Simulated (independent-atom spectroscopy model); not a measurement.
Ba₃Ge₅: ion backscattering

Material: Ba₃Ge₅, density 5.451 g/cm³ (from a DFT-relaxed cell). Calculated for a thin film: kinematic factor at the mean atomic weight, Rutherford cross section in the laboratory frame with L'Ecuyer screening, area = atoms × cross section. Energy loss, isotope splitting and nuclear resonances are left out, resolution is ideal, and atoms about as light as the ion give no peak.

Input settings:

```yaml
task: "rbs"
elements: ["Ba", "Ge"]
counts: [3, 5]
density: 5.451   # g/cm^3
ion: "He"
ion_energy: 1.5   # MeV
scattering_angle: 120   # deg
```

Conditions: 1.5 MeV ⁴He ions, scattering angle 120°.

| energy (keV) | assignment | relative intensity | kinematic factor | cross section (b/sr) |
| --- | --- | --- | --- | --- |
| 1271 | Ge | 54.7 | 0.8475 | 4.15 |
| 1374 | Ba | 100.0 | 0.9162 | 12.6 |

Task: How do the shares of the listed intensity compare with the atomic fractions?

Result: Ba: 64.6 % of the intensity, 37.5 % of the atoms; Ge: 35.4 % of the intensity, 62.5 % of the atoms. The Rutherford cross section grows roughly as Z².
